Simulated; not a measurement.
An elastic tensor (GPa, Voigt order, standard axes) from the unnamed program at the PBE level (PAW):

```
422  167  167  0.0  0.0  0.0
167  422  167  0.0  0.0  0.0
167  167  422  0.0  0.0  0.0
0.0  0.0  0.0  305  0.0  0.0
0.0  0.0  0.0  0.0  305  0.0
0.0  0.0  0.0  0.0  0.0  305
```

Problem. Which compound is it?
(A) NaF, rock salt
(B) SrCl2, fluorite
(C) AlN, rock salt
(D) Si, simple cubic

Solution. C, AlN, rock salt

Space group Fm-3m (rock salt). This is a known high-pressure phase of the composition, computed here at zero pressure and temperature. Symmetry was held in the PBE relaxation; phonons on a q-mesh show no instability.

Potentials: the later of the program's two PAW sets.
